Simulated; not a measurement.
## What moves the field gradients of BaNaSbSe3?

Cell of run 1: a measured structure from the Crystallography Open Database (COD).

Space group P2_1/c (No. 14); a = 6.2910, b = 14.8000, c = 8.0720 Å, β = 105.48°.

| site | Wyckoff | site symmetry | x | y | z |
| --- | --- | --- | --- | --- | --- |
| Na | 4e | 1 | 0.7439 | 0.2854 | 0.0750 |
| Ba | 4e | 1 | 0.1734 | 0.4194 | 0.7778 |
| Sb | 4e | 1 | 0.3757 | 0.4031 | 0.3390 |
| Se13 | 4e | 1 | 0.2584 | 0.2811 | 0.1091 |
| Se17 | 4e | 1 | 0.2047 | 0.6179 | 0.6065 |
| Se21 | 4e | 1 | 0.3022 | 0.5437 | 0.1432 |

One atom of each set is listed.

Relaxed positions (PBE, cell held):

Na (0.7479, 0.2855, 0.0745)
Ba (0.1745, 0.4203, 0.7799)
Sb (0.3772, 0.4010, 0.3386)
Se13 (0.2601, 0.2781, 0.1038)
Se17 (0.1958, 0.6190, 0.6053)
Se21 (0.3016, 0.5446, 0.1434)

All runs are DFT with the program (plane waves and PAW, scalar-relativistic unless spin–orbit coupling is named, Γ-centred meshes, Fermi–Dirac smearing where given) in this cell.

Run 1: PBE, atoms as given; 420 eV, 5×2×4 k-points, smearing 0.02 eV.
Run 2: PBE, atoms relaxed; 420 eV, 5×2×4 k-points, smearing 0.02 eV.
Run 3: r2SCAN, at the relaxed atoms; 500 eV, 5×2×4 k-points, smearing 0.02 eV.

| run | Ba V_zz (η) | Sb V_zz (η) | Se13 V_zz (η) | Se17 V_zz (η) | Se21 V_zz (η) |
| --- | --- | --- | --- | --- | --- |
| 1 | -2.23 (0.20) | -20.5 (0.20) | 32.3 (0.14) | 32.0 (0.14) | 32.1 (0.09) |
| 2 | -2.45 (0.18) | -19.18 (0.23) | 33.5 (0.15) | 33.0 (0.13) | 32.5 (0.08) |
| 3 | ? | ? | ? | ? | ? |

V_zz in 10²¹ V/m²; 5 of the 6 sets of like atoms are followed.

Q: Estimate the row of run 3.

A: Ba: -2.54 (0.28); Sb: -21.4 (0.22); Se13: 34.8 (0.14); Se17: 34.4 (0.13); Se21: 33.8 (0.08). It lies nearest to run 2, from whose tensors on these sites it differs by 2.25 at most (largest principal value of the difference, on Sb). Taken one at a time, the functional (r2SCAN with its higher cutoff) moves the tensors on these sites by up to 2.25 (largest principal value of the change, on Sb), the positions of the atoms (as given or relaxed) by 1.48 (Sb).

Without spin–orbit coupling (the program notes it for Ba and Sb) the gradients can shift by some per cent, and by up to a factor of two, as the program warns. With these PAW files V_zz is typically within 2 to 3 % of all-electron values, but misses above 10 % occur on Sb. In runs 1, 3 the atoms aren't at the calculated equilibrium (largest force 0.41, 0.30 eV/Å).

Run times: 3 timed runs behind this (inputs of 24 atoms) took 65 s to 2.5 min of wall time each, on 4 threads of Intel Xeon Platinum 8488C (Sapphire Rapids). Launch command: `dft run input.yaml --threads 4 --pin off --max-ram 8192MiB --backend cpu --events-out ev --progress --plain --runs-dir out`. The hosts were shared, so the times are rough. The program was a development build.
